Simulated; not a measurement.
GaN:
```
GaN
1.0
    0.00000     2.10968     2.10968
    2.10968     0.00000     2.10968
    2.10968     2.10968     0.00000
N Ga
1 1
Direct
  0.00000   0.00000   0.00000
  0.50000   0.50000   0.50000
```

Tensor components refer to the Cartesian frame of this cell.

Question: Give the high-frequency dielectric tensor and the Born effective charge tensors of the independent atoms from DFPT, PBEsol (plane waves, PAW).

Answer: 
ε∞:
```
8.22  0.00  0.00
0.00  8.22  0.00
0.00  0.00  8.22
```
Z* of atom 1 (N), rows: field, columns: displacement, in e:
```
-3.58   0.00   0.00
 0.00  -3.58   0.00
 0.00   0.00  -3.58
```
Z* of atom 2 (Ga), rows: field, columns: displacement, in e:
```
3.58  0.00  0.00
0.00  3.58  0.00
0.00  0.00  3.58
```

Space group Fm-3m (rock salt). This is a known high-pressure phase of the composition, computed here at zero pressure and temperature. The PBEsol relaxation kept the symmetry of its start; phonons on a q-mesh show no instability. Spin–orbit coupling is left out wherever it is not named.

Potentials: the later of the program's two PAW sets.
